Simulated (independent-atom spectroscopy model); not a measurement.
**Photoelectron survey of CaF₂**

Material: CaF₂, density 3.18 g/cm³ (nominal value). Peak areas are calculated for a homogeneous solid (computed cross sections, dipole angular factors, TPP-2M paths, tabulated binding energies of the elements, no chemical shifts). The TPP-2M gap parameter is 11.8 eV. Listed are full shells bound by more than 14 eV, with kinetic energy above 150 eV and area above 1 % of the strongest (a doublet is listed only if both partners pass the cuts on binding and kinetic energy, and then whole if its stronger partner passes 1 %); Auger lines and the 2s levels of N, O and F are left out, and shallow levels are bands in real solids.

Input settings:

```yaml
task: "xps"
elements: ["Ca", "F"]
counts: [1, 2]
density: 3.18   # g/cm^3
photon_energy: 1486.7   # eV
source_analyser_angle: 54.7   # deg
valence_electrons: 16
tpp_gap_parameter: 11.8   # eV
```

Conditions: photon energy 1486.7 eV, 54.7° between source and analyser.

```
binding energy (eV)  assignment  relative intensity
               25.4       Ca 3p                 9.0
               44.3       Ca 3s                 6.2
              346.2    Ca 2p3/2                48.6
              349.7    Ca 2p1/2                24.9
              438.4       Ca 2s                36.3
              685.4        F 1s               100.0
```

Q: How do the shares of the listed intensity compare with the atomic fractions?

A: Ca: 55.5 % of the intensity, 33.3 % of the atoms; F: 44.5 % of the intensity, 66.7 % of the atoms. Subshell cross sections and mean free paths differ from peak to peak.
